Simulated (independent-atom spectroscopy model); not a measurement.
Calculated thin-foil intensities (RBEB ionisation, xraylib yields and rates) for an ideal detector. Only a fixed set of main lines is modelled (Kα, Kβ; from Sc Lℓ, Lη, Lα, Lβ1-4,6,15, Lγ1-3; from Gd Mα and Mβ, which are rough), and Siegbahn partners within 80 eV are merged at their weighted mean. Lines under 0.5 % are left out. Conditions: 200 keV beam, spectrum up to 20 keV.

**Question.** Every element of the compound shows at least one peak. Which elements are present, and in what ratio?

```tsv
energy (keV)	relative intensity
0.525	100.0
0.743	5.0
0.760	1.3
0.851	66.6
0.868	18.3
0.940	3.5
1.120	2.2
1.155	0.84
1.282	48.0
1.317	20.3
1.384	2.8
7.472	71.3
8.265	9.7
10.532	39.3
11.724	5.7
```

In this model the signal per atom, relative to the largest, is 0.521 for the peak at 0.525, 0.991 for the peak at 7.472, 1.00 for the peak at 1.282.

**Answer.** Ni₃As₂O₈. Assignments: 0.525 O Kα1,2, 0.743 Ni Lℓ, 0.760 Ni Lη, 0.851 Ni Lα1,2, 0.868 Ni Lβ1, 0.940 Ni Lβ3,4, 1.120 As Lℓ, 1.155 As Lη, 1.282 As Lα1,2, 1.317 As Lβ1, 1.384 As Lβ3,4, 7.472 Ni Kα1,2, 8.265 Ni Kβ1,3, 10.532 As Kα1,2, 11.724 As Kβ1,3. Intensity over signal per atom gives O 100.0/0.521 ≈ 190, Ni 71.3/0.991 ≈ 72, As 48.0/1.00 ≈ 48, in the ratio 8 : 3 : 2.
